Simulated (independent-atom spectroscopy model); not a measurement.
Simulated microprobe data: single-scattering Monte Carlo (8000 tracks, Dirac elastic cross sections, Joy-Luo stopping), k-ratios against notional pure-element standards, absorption on the way out, no fluorescence or Coster-Kronig feeding. H to Be give no line.

**Question.** At 20 keV and take-off angle 40° a compound of density 3.523 g/cm³ gives the k-ratios Pr Lα 0.592, Mg Kα 0.117. It holds only these elements. What is its simplest formula?

**Answer.** The composition follows by iterating the matrix correction: PrMg₃, with mass fractions Pr 65.9 %, Mg 34.1 %. The matrix corrections, mass fraction over k-ratio, are Pr 1.11, Mg 2.92; the escaping fractions of the generated X-rays are Pr 0.91, Mg 0.23.

Run: 0.68 s of CPU time on 1 thread of Intel(R) Xeon(R) Processor @ 2.60GHz (shared host), peak memory 0.87 GiB. The time includes the standards where they had not yet been cached.
